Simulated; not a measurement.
CdWO4:
```cif
data_Cd2O8W2
_chemical_formula_sum 'Cd2 W2 O8'
_space_group_name_H-M_alt 'P2/c'
_space_group_IT_number 13
_space_group_name_Hall '-P 2yc'
_cell_length_a 5.01290
_cell_length_b 5.89668
_cell_length_c 5.05725
_cell_angle_alpha 90.000
_cell_angle_beta 91.178
_cell_angle_gamma 90.000
loop_
_atom_site_label
_atom_site_type_symbol
_atom_site_symmetry_multiplicity
_atom_site_Wyckoff_symbol
_atom_site_fract_x
_atom_site_fract_y
_atom_site_fract_z
_atom_site_occupancy
Cd1 Cd 2 f 0.50000 0.30960 0.25000 1
W1 W 2 e 0.00000 0.17639 0.75000 1
O1 O 4 g 0.20141 0.09621 0.44676 1
O2 O 4 g 0.24372 0.63113 0.38474 1
```

Relaxed at zero pressure with PBEsol in a plane-wave PAW code.

### Question
The volume is raised by 6 % and shape and atoms relax at that volume. What pressure results, and how do the axes share the change?

### Answer
-6.0 GPa; a 1.6 %, b 3.4 %, c 0.9 %; the energy rises by 15 meV/atom.

### Question
Give the new structure.

### Answer

Space group P2/c (No. 13); a = 5.0943 Å, b = 6.0950 Å, c = 5.1041 Å, α = γ = 90.00°, β = 91.51°

```json
[
 {"atom": "Cd", "site": "2f", "symmetry": "2", "x": "0.5000", "y": "0.3059", "z": "0.2500"},
 {"atom": "W", "site": "2e", "symmetry": "2", "x": "0.0000", "y": "0.1722", "z": "0.7500"},
 {"atom": "O", "site": "4g", "symmetry": "1", "x": "0.1973", "y": "0.0970", "z": "0.4474"},
 {"atom": "O", "site": "4g", "symmetry": "1", "x": "0.2417", "y": "0.6421", "z": "0.3862"}
]
```

The phase is kept; no other phase was compared at this pressure.

The first step of the workflow began from a Materials Project structure, measured or hypothetical; the Crystallography Open Database files this formula in space group No. 13, but the cells were not matched. Its standing as an ambient phase is unchecked. The cell was relaxed with PBEsol under the symmetry of its start; of distortions, only those at the zone centre were tested. The run is not spin-polarised. No Hubbard U is applied. Spin–orbit coupling is left out wherever it is not named.

Potentials: the later of the program's two PAW sets.
